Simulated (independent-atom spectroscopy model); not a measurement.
Simulated characterisation of CaCu₂S₂

Density 4.38 g/cm³ (from a cell in the Crystallography Open Database); formula mass 231 g/mol; mass fractions Ca 17.3 %, Cu 54.9 %, S 27.7 %.

**Neutron scattering length density.** Calculated from tabulated bound coherent scattering lengths (real part) and cross sections, with absorption scaled as 1/v; nuclear scattering only.

Wavelength 1.54 Å.

| Quantity | Value |
| --- | --- |
| Scattering length density | 2.95 × 10⁻⁶ Å⁻² |
| Critical q | 0.0122 Å⁻¹ |
| Absorption coefficient | 0.0884 cm⁻¹ |
| Incoherent coefficient | 0.0133 cm⁻¹ |
| N × coherent cross section (no crystal structure) | 0.226 cm⁻¹ |
| 1/e length, absorption and incoherent | 98.4 mm |
| X-ray scattering length density at Cu Kα (rₑNΣf₁, Henke) | 34.4 × 10⁻⁶ Å⁻² |

**Ion backscattering.** Calculated for a thin film: kinematic factor at the mean atomic weight, Rutherford cross section in the laboratory frame with L'Ecuyer screening, area = atoms × cross section. Energy loss, isotope splitting and nuclear resonances are left out, resolution is ideal, and atoms about as light as the ion give no peak.

Conditions: 0.2 MeV ¹H ions, scattering angle 120°.

```
energy (keV)  assignment  relative intensity  kinematic factor  cross section (b/sr)
       182.0           S                30.8            0.9100                  14.6
       185.5          Ca                24.0            0.9274                  22.7
       190.7          Cu               100.0            0.9536                  47.4
```
